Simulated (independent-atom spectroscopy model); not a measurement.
Angle-resolved photoemission from 0.57 nm Al on SrTiO₃

Simulated: angle-resolved photoelectron peak ratio of a uniform film on a substrate, with effective attenuation lengths from TPP-2M inelastic mean free paths (nominal band gaps) corrected for elastic scattering by the single-scattering albedo, Dirac-Hartree-Slater cross sections, magic-angle geometry in the dipole approximation. Angles are from the surface normal. Film Al (2.5 g/cm³) on SrTiO₃ (5.12 g/cm³), photon energy 9251.7 eV, peaks Al 1s (film) and Ti 1s (substrate).

Attenuation lengths: 12.6 nm for the film peak in the film, 7.60 nm for the substrate peak in the film and 5.83 nm in the substrate.

The ratio is R = R∞·[1 − exp(−d/(L_f cos θ))]/exp(−d/(L_s cos θ)), with L_f and L_s the first two lengths and R∞ = 0.9960 the ratio of the bulk signals, which holds the third.

```csv
emission angle (°),film/substrate ratio
0,0.0473
10,0.0481
20,0.0505
30,0.0551
40,0.0628
45,0.0684
50,0.0758
55,0.0858
```
